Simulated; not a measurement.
**Question.** ZrRh (CsCl type, Pm-3m) is relaxed with the unnamed program at the r²SCAN level (PAW). What lattice parameters of the conventional cell result?

**Answer.** a = 3.279 Å.

The workflow started from an entry of the Crystallography Open Database (COD), which files this formula under 2 space groups. Whether it is the stable phase at ambient conditions was not checked. Symmetry was held in the r²SCAN relaxation; of distortions, only those at the zone centre were tested. The run is not spin-polarised.

Potentials: the later of the program's two PAW sets.
